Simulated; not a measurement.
SrTiHO2 in space group P4/mmm (No. 123; Sr on 1a, Ti on 1d, O on 2e, H on 1c), plane-wave PAW PBE, all energies at zero smearing, with the estimated change up to a 700 eV cutoff added, with one set of potentials and settings (totals compare only within such a set). Cell of 5 atoms (1 Sr, 1 Ti, 2 O, 1 H): -7200.892 eV.

| element | reference phase | E (eV/atom) |
|---|---|---|
| Sr | C2/m, 3 atoms in the cell | -3544.2405 |
| Ti | P6/mmm, 3 atoms in the cell | -2499.6763 |
| O | C2/m, 4 atoms in the cell, spin-polarised | -565.0042 |
| H | Cmce, 4 atoms in the cell | -15.8829 |

Formation energy per atom, worked out: (-7200.892 − 1×(-3544.2405) − 1×(-2499.6763) − 2×(-565.0042) − 1×(-15.8829))/5 = -2.217 eV/atom (-214 kJ per mol of atoms), at 0 K, without zero-point energy or fitted corrections.

The start of the workflow was typed in or built on a structure type; neither database checked (COD, Materials Project) lists it. Its standing as an ambient phase is unchecked. Symmetry was held in the PBE relaxation; its stability against distortions is not shown here. Spin order of the final state: ferromagnetic, chosen from 4 collinear starts compared on coarse meshes (ties went to the first, and starts can fall back to one state), not a proven ground state. No Hubbard U is applied. The references are the lowest solids computed at this level, not always the standard phases (solids in place of the gases).

Potentials: the earlier of the program's two PAW sets.
